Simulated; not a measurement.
AlBRu₃:
```cif
data_AlBRu3
_chemical_formula_sum 'Al1 Ru3 B1'
_space_group_name_H-M_alt 'P 1'
_space_group_IT_number 1
_cell_length_a 4.01240
_cell_length_b 4.01240
_cell_length_c 4.01240
_cell_angle_alpha 90.000
_cell_angle_beta 90.000
_cell_angle_gamma 90.000
loop_
_space_group_symop_operation_xyz
  'x, y, z'
loop_
_atom_site_label
_atom_site_type_symbol
_atom_site_fract_x
_atom_site_fract_y
_atom_site_fract_z
_atom_site_occupancy
Al1 Al 0.00000 0.00000 0.00000 1
Ru1 Ru 0.00000 0.50000 0.50000 1
Ru2 Ru 0.50000 0.00000 0.50000 1
Ru3 Ru 0.50000 0.50000 0.00000 1
B1 B 0.50000 0.50000 0.50000 1
```

Relaxed with PBEsol.

**Question.** Decompose the optical modes at the zone centre into irreducible representations, and say which are infrared and Raman allowed.

**Answer.** Point group m-3m: Γ_opt = 3T1u + T2u. Infrared: T1u. Raman: none.

**Question.** Assign frequencies (DFPT, PBEsol in a plane-wave PAW code).

**Answer.** T2u 72i, T1u 150, T1u 193, T1u 684 cm⁻¹.

Space group Pm-3m (cubic perovskite). The start of the workflow was typed in or built on a structure type; neither database checked (COD, Materials Project) lists it. Whether it is the stable phase at ambient conditions was not checked. The cell was relaxed with PBEsol under the symmetry of its start. At this level the phase is dynamically unstable (imaginary phonons). The run is not spin-polarised. The volume moved by -16 % from the start of the relaxation. As this level gives no gap, phonon frequencies hold no LO–TO term and depend on the k-mesh and smearing (Fermi–Dirac, 0.1 eV here).

Potentials: the earlier of the program's two PAW sets. The files were generated under PBE; for other functionals the program regenerates the frozen cores, and for LDA and PBEsol the local potential too.
